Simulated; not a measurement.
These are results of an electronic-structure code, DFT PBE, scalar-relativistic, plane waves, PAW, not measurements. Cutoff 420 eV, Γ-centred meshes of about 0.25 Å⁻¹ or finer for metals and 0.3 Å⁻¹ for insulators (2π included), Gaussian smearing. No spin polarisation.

A search for Zn₂SnO₃ relaxed 25 candidates briefly (structure types from databases with the species swapped, cells proposed by chemical analogy and random cells on Wyckoff sites, of up to 12 atoms) and refined the best few, then tested the leader with random kicks.

Formation energies are uncorrected and refer to the elements' standard structures at the same level (O₂ as a molecule). The references include grey tin.

Question: Which structure came out lowest?

Answer: Space group Cm (No. 8), monoclinic, a = 6.075 Å, b = 10.319 Å, c = 5.563 Å, β = 92.1°. Zn on its first site has 4 O at 1.98–2.04 Å; Zn on its second site is surrounded by 4 O at 1.99–2.04 Å; Sn on its first site is surrounded by 1 O at 2.14 Å, 2 O at 2.28 Å and 1 O at 2.55 Å; around Sn on its second site lie 1 O at 2.18 Å and 3 O at 2.36–2.37 Å; O on a site of symmetry 1 is surrounded by 3 Zn at 1.99–2.04 Å and 1 Sn at 2.28 Å; 3 more sites not described. It came from a cell proposed by chemical analogy (Cmc2_1), after a further fall when its atoms were moved at random. Its energy over the elements is −1.259 eV/atom, and it has a gap of 1.26 eV on the mesh. Its phonons weren't computed. With its atoms moved at random it came back.

```
Zn Sn O
1.0
     3.03745   -5.15940    0.00000
     3.03745    5.15940    0.00000
    -0.20659    0.00000    5.55960
Zn Sn O
4 2 6
Direct
  0.51437 0.15995 0.99187
  0.15995 0.51437 0.99187
  0.83393 0.49407 0.49765
  0.49407 0.83393 0.49765
  0.18473 0.18473 0.54488
  0.83008 0.83008 0.03325
  0.55284 0.17115 0.62773
  0.17115 0.55284 0.62773
  0.77840 0.77840 0.64300
  0.82995 0.44761 0.13489
  0.44761 0.82995 0.13489
  0.20313 0.20313 0.92888
```

It is the lowest that this search found, not a proven ground state; larger cells weren't tried, and a mixture of other phases may lie lower. Kohn–Sham gaps at this level usually fall short of measured ones. The runs of the search kept here took about 400 CPU minutes on Intel(R) Xeon(R) Processor @ 2.70GHz, a shared host. Some types were kept out of the candidates beforehand, so the set may lack a known form.
